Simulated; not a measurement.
LiGaO2:
```xyz
4
Lattice="1.4532 0.8390 4.8070 -1.4532 0.8390 4.8070 0.0000 -1.6780 4.8070" Properties=species:S:1:pos:R:3 pbc="T T T"
Ga     0.0000     0.0000     0.0000
Li     0.0000     0.0000     7.2106
O      0.0000     0.0000     3.7328
O      0.0000     0.0000    10.6883
```

Relaxed with HSE06. Special points in fractions of this cell's reciprocal vectors: Γ (0.000, 0.000, 0.000); T (0.500, 0.500, 0.500); H2 (0.813, 0.187, 0.500); H0 (0.500, -0.187, 0.187); L (0.500, 0.000, 0.000); S0 (0.343, -0.343, 0.000); S2 (0.657, 0.000, 0.343); F (0.500, 0.000, 0.500).

**Question.** List the band energies nearest the valence-band maximum at these points for HSE06 in a plane-wave PAW code.

**Answer.** In eV from the valence-band maximum; about four levels below and three above (degenerate sets whole), none deeper than 8.9 eV; points with the same levels are listed once.

```tsv
k	below	above
Γ	-0.37 -0.37 -0.24 -0.19 -0.19	5.96 8.83 15.15
T	-0.46 -0.46 -0.12 -0.12	7.10 9.25 14.55
H2	-3.89 -2.94 -0.81 -0.77	10.16 12.31 12.68
L	-2.19 -2.12 -1.43 -0.46	9.17 11.53 12.87
S0	-3.97 -3.04 -0.81 -0.76	10.23 12.35 12.72
F	-2.36 -1.94 -0.16 -0.13	9.13 9.15 13.67
```

Space group R-3m. A made-up cell: these elements were put on the sites of a structure type; the Crystallography Open Database copy checked does not list it. COD files the formula under space group No. 33, so this cell is another polymorph or a model. Its standing as an ambient phase is unchecked. The HSE06 relaxation kept the symmetry of its start; whether a distortion lowers the energy is not shown. The hybrid was solved on a coarse mesh, the path and, where they were found, the r²SCAN edge points; its band edges are the extreme levels among these. Scalar-relativistic: spin–orbit coupling is off unless named, which matters more the heavier the elements.

Potentials: the later of the program's two PAW sets.
